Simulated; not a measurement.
**Two-dimensional Hf$_{2}$F$_{2}$N, first-principles data**

Hf₂F₂N:
```yaml
crystal:
  lattice:
    - [3.23950, 0.00000, 0.00000]
    - [-1.61975, 2.80549, 0.00000]
    - [0.00000, 0.00000, 36.00000]
  atoms:
    - { symbol: F, position: [0.33333, 0.66667, 0.43171] }
    - { symbol: Hf, position: [0.66667, 0.33333, 0.46846] }
    - { symbol: N, position: [0.00000, 0.00000, 0.50000] }
    - { symbol: Hf, position: [0.33333, 0.66667, 0.53154] }
    - { symbol: F, position: [0.66667, 0.33333, 0.56829] }
```
The layer is periodic in x and y and isolated along z.

Method: r²SCAN+D4 in a plane-wave PAW code. Lattice and atoms are relaxed at this level; other levels are named.

### Structure

In-plane lattice: a = 3.239 Å
Distance between the outermost nuclei: 4.92 Å

### Electronic structure

- Electronic character = metallic
- Work function = 2.99 eV
- Gap with spin–orbit coupling = none

### Charges

- Bader charges = F -0.82, Hf +1.86, N -2.08 e

Space group P-3m1 (M2XT2 MXene (fcc sites)-type). The layer was typed in or built on a layer type; whether it exists free-standing was not checked. Symmetry was held in the r²SCAN+D4 relaxation; whether a distortion lowers the energy is not shown. The workflow began spin-polarised and lost its moments. Scalar-relativistic: spin–orbit coupling is off unless named, which matters more the heavier the elements.

Potentials: the later of the program's two PAW sets.
